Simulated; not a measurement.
## ScBRh$_{3}$: computed property card

ScBRh3:
```yaml
crystal:
  lattice:
    - [4.11755, 0.00000, 0.00000]
    - [0.00000, 4.11755, 0.00000]
    - [0.00000, 0.00000, 4.11755]
  atoms:
    - { symbol: Sc, position: [0.00000, 0.00000, 0.00000] }
    - { symbol: B, position: [0.50000, 0.50000, 0.50000] }
    - { symbol: Rh, position: [0.00000, 0.50000, 0.50000] }
    - { symbol: Rh, position: [0.50000, 0.00000, 0.50000] }
    - { symbol: Rh, position: [0.50000, 0.50000, 0.00000] }
```

Space group Pm-3m (No. 221), cubic perovskite; conventional cell a = 4.1176 Å, b = 4.1176 Å, c = 4.1176 Å, α = 90.00°, β = 90.00°, γ = 90.00°.

Method: PBE in a plane-wave PAW code. Structure relaxed to zero pressure with the same functional. Other levels are named where they apply.

**Cell and energy**

- Volume per atom = 13.96 Å³
- Density = 8.67 g/cm³
- Formation energy from the elements (no fitted shifts) = -0.76 eV/atom

**Electronic structure**

- Electronic character = metallic (no gap)
- Density of states at the Fermi level = 0.76 states/eV per atom (mean over ±0.08 eV)
- Gap with spin–orbit coupling = none (metallic)

**Mechanics**

- Bulk modulus (Birch–Murnaghan fit): 197 GPa
- Pressure derivative B′: 4.6
- Elastic constants (relaxed ions, GPa): C11 = 388, C12 = 102, C44 = 76.4
- Mechanical stability: stable (all eigenvalues of C positive)
- Hill bulk and shear moduli: 197 and 98.5 GPa
- Young's modulus: 253 GPa
- Poisson's ratio: 0.29
- Debye temperature from the elastic constants: 465 K

**Phonons**

* **Highest zone-centre frequency**: 559 cm⁻¹
* **Zone-centre stability**: no imaginary mode at Γ

**Charges**

- Bader charges: Sc +1.61, B -0.03, Rh -0.53 e

The first step of the workflow began from a Materials Project structure, measured or hypothetical; the Crystallography Open Database files this formula in space group No. 221, but the cells were not matched. Whether it is the stable phase at ambient conditions was not checked. The cell was relaxed with PBE under the symmetry of its start. The run is not spin-polarised. As this level gives no gap, shear constants depend on the k-mesh and smearing (Fermi–Dirac, 0.1 eV here). As this level gives no gap, phonon frequencies hold no LO–TO term and depend on the k-mesh and smearing (Fermi–Dirac, 0.1 eV here). The references are the lowest solids computed at this level, not always the standard phases. Scalar-relativistic: spin–orbit coupling is off unless named, which matters more the heavier the elements.

Potentials: the later of the program's two PAW sets.
